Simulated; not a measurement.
Here is the system:

KLuS2:
Space group R-3m, hexagonal axes (No. 166); a = b = 3.909 Å, c = 21.711 Å, α = β = 90.00°, γ = 120.00°

```tsv
atom	site	symmetry	x	y	z
Lu	3b	-3m	0.0000	0.0000	0.5000
K	3a	-3m	0.0000	0.0000	0.0000
S	6c	3m	0.0000	0.0000	0.2334
```
(The calculation used a cell of 4 atoms; values per cell refer to that cell.)

This is the PBEsol-relaxed structure.

### Question
All from DFT-PBEsol with PAW potentials, unless another level is named. Give the electronic dielectric constant ε∞ (DFPT).

### Answer
5.62 (xx = yy), 4.22 (zz).

### Question
What about the static dielectric constant ε0 (ions relaxed, cell fixed)?

### Answer
14.2 (xx = yy), 7.75 (zz).

### Question
Predict the Born charges (a third of the trace).

### Answer
Lu +3.41, K +1.27, S -2.34 e.

The workflow started from an entry of the Crystallography Open Database (COD, 301 K). Its standing as an ambient phase is unchecked. The PBEsol relaxation kept the symmetry of its start; of distortions, only those at the zone centre were tested. Scalar-relativistic: spin–orbit coupling is off unless named, which matters more the heavier the elements.

Potentials: the later of the program's two PAW sets.
